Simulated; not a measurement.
CdTe (wurtzite, P6_3mc) at seven volumes, PBEsol (plane waves, PAW), with shape and atoms free to relax to 0.01 eV/Å and 0.05 GPa. The five middle volumes kept the uniformly scaled cell and its fractional coordinates; only at the smallest and largest volumes did shape and atoms move. One row is withheld.

```csv
V (Å³/atom),P (GPa),gap on the k-mesh (eV)
31.106,4.85,0.97
32.131,2.95,0.88
33.157,1.35,0.78
34.182,0.00,0.69
35.208,-1.13,0.60
36.233,-2.08,0.51
37.259,?,?
```

Problem. Fit the shown pressures and predict the withheld one.

Solution. Third-order Birch–Murnaghan: P = (3/2)B₀(x^(7/2) − x^(5/2))[1 + (3/4)(B′ − 4)(x − 1)] with x = (V₀/V)^(2/3). Least squares on the six rows gives V₀ = 34.185 Å³/atom, B₀ = 41.06 GPa, B′ = 4.75. At V = 37.259, x = 0.9442 and P = -2.88 GPa. The run itself gave -2.88 GPa.

Problem. Do the same for the gap.

Solution. A parabola in y = ln(V/V₀) gives E_g = 0.69 + (-3.1)y + (-1)y² eV; at y = 0.0861 that is 0.42 eV. The run gave 0.44 eV, in a cell whose shape and atoms had moved, unlike those of the five middle volumes, so the small difference needn't be curvature in volume alone.

The workflow started from a Materials Project entry (that database holds measured and hypothetical structures alike); the Crystallography Open Database copy checked does not list it. It is not the phase usual at ambient conditions (space group No. 216). The PBEsol relaxation kept the symmetry of its start; whether a distortion lowers the energy is not shown. Spin–orbit coupling is left out wherever it is not named.

Potentials: the earlier of the program's two PAW sets. The files were generated under PBE; for other functionals the program regenerates the frozen cores, and for LDA and PBEsol the local potential too.
